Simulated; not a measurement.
The cell whose phonons are given is a generated cell of MoS2: the first start was made by placing the elements on the sites of a structure type, and the end was not matched to a known phase here, so it may be hypothetical. Known forms of MoS2 include space group No. 160, 194.

Phonons of a relaxed structure of MoS₂ by density-functional perturbation theory (low response-accuracy setting, no LO–TO term) at Γ and zone-boundary points with q components 0 or ½ of the primitive reciprocal vectors. These are PBE (plane waves to 420 eV, PAW, scalar-relativistic) values and carry that method's errors. Γ-centred k-mesh 10×8×16, Fermi–Dirac smearing 0.05 eV. The values are rounded to 5 cm⁻¹; in metals and narrow-gap cells they move by 10 % and more with mesh and smearing.

```
CELL_PARAMETERS angstrom
      5.26798     0.00000     0.00000
      0.00000     6.02303     0.00000
      0.00000     0.00000     3.16125
ATOMIC_POSITIONS crystal
  Mo 0.50000 0.50000 0.50000
  Mo 0.00000 0.00000 0.00000
  S  0.69395 0.85967 0.50000
  S  0.80605 0.35967 0.00000
  S  0.19395 0.64033 0.00000
  S  0.30605 0.14033 0.50000
```

Space group Pnnm (No. 58), AFLOW prototype AB2_oP6_58_a_g (as in Fe2C).

| q | wavenumbers (cm⁻¹; i marks imaginary) |
|---|---|
| Γ | 0 (×3), 165, 170, 185, 200, 215 (×2), 225, 240, 250, 260, 270, 275, 315, 375, 440 |
| X (½, 0, 0) | 125 (×2), 135 (×2), 160 (×2), 220 (×2), 235 (×2), 255 (×2), 265 (×2), 350 (×2), 395 (×2) |
| Y (0, ½, 0) | 105 (×2), 125 (×2), 170 (×2), 245 (×2), 250 (×2), 255 (×2), 265 (×2), 340 (×2), 395 (×2) |
| S (½, ½, 0) | 125 (×2), 130 (×2), 195 (×2), 210 (×2), 220 (×2), 245 (×2), 265 (×2), 325 (×2), 395 (×2) |

**Question.** What do these wavenumbers say about the structure?

**Answer.** No instability shows at these points (nothing beyond 15i cm⁻¹, the threshold used here). Other wavevectors were not sampled, so this does not prove stability.

No spin polarisation in the result.
